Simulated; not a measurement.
TiC (rock salt), frozen-phonon scan

Starting cell, TiC (rock salt):

```
TiC
1.0
    0.00000     4.33294     4.33294
    2.16647     2.16647     4.33294
    2.16647     2.16647     0.00000
Ti C
2 2
Direct
  0.00000   0.00000   0.00000
  0.50000   0.00000   0.00000
  0.00000   0.50000   0.50000
  0.50000   0.50000   0.50000
```

The atoms are displaced by Q × the pattern below (from a DFPT mode at X = (0.5, 0.5, 0.0), largest move 1; Q in Å), at fixed cell. It is one choice among 2 degenerate patterns. (q is in reciprocal vectors of the primitive cell; the cell shown is doubled to hold the pattern.)

```
atom      x       y      z
----  -----  ------  -----
Ti1   0.000  -1.000  0.000
Ti2   0.000   1.000  0.000
C3    0.000   0.155  0.000
C4    0.000  -0.155  0.000
```

Method: PBE (plane waves to 420 eV, PAW, scalar-relativistic). k mesh 18×18×18 (Γ-centred), Fermi-Dirac smearing 0.05 eV. E stands for the smeared free energy. Stress and pressure are positive under compression. With partly filled bands, energies and forces of such displacements shift with the k mesh and the smearing. The relaxation of TiC began in Pnma and ended in this group. TiC is run without spin polarisation. TiC was relaxed with its symmetry unable to fall. The zero of ΔE is the undisplaced structure.

| Q (Å) | ΔE (meV/cell) | P (GPa) | −dE/dQ from forces (eV/Å) |
|---|---|---|---|
| -0.280 | 1217 | 11.5 | 9.118 |
| -0.233 | 831 | 8.0 | 7.411 |
| -0.187 | 524 | 5.1 | 5.790 |
| -0.140 | 290 | 2.9 | 4.241 |
| -0.093 | 127 | 1.3 | 2.752 |
| -0.047 | 31 | 0.3 | 1.350 |
| 0.000 | 0 | 0.0 | 0.000 |
| 0.047 | 31 | 0.3 | -1.350 |
| 0.093 | 127 | 1.3 | -2.752 |
| 0.140 | 290 | 2.9 | -4.241 |
| 0.187 | 524 | 5.1 | -5.790 |
| 0.233 | 831 | 8.0 | -7.411 |
| 0.280 | 1217 | 11.5 | -9.118 |

Derived quantities:

The energy at Q = 0.280 Å is 1217 meV/cell. Space group of the distorted cell: Cmcm (No. 63), lowered from Fm-3m. Symmetry of the curve: even: the same for both signs. Shape of the curve: a single well with its minimum at or next to zero displacement. Harmonic wavenumber from the curvature (finite differences): 285 cm⁻¹. Wavenumber by perturbation theory (DFPT, on another k mesh): 285 cm⁻¹.

(For displaced atoms, the force is minus the slope of the energy, and its curvature is a force constant, which sets phonon frequencies.)
